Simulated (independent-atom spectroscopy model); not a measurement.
Nb₃Sn: microprobe k-ratios

Material: Nb₃Sn, density 8.956 g/cm³ (from a cell in the Crystallography Open Database). k-ratios are calculated against notional pure-element standards by Monte Carlo with 8000 tracks; absorption is included, secondary fluorescence is not, and H to Be give no line.

Beam 20 keV at normal incidence, take-off angle 40°.

```
 line  mass share (%)  k-ratio  k / mass fraction  escaping fraction  mean depth (nm)
Nb Lα            70.1    0.658               0.94               0.69              310
Sn Lα            29.9    0.228               0.76               0.67              290
```

Run: 0.95 s of CPU time on 1 thread of Intel(R) Xeon(R) Processor @ 2.60GHz (shared host), peak memory 0.87 GiB. The time includes the standards where they had not yet been cached.
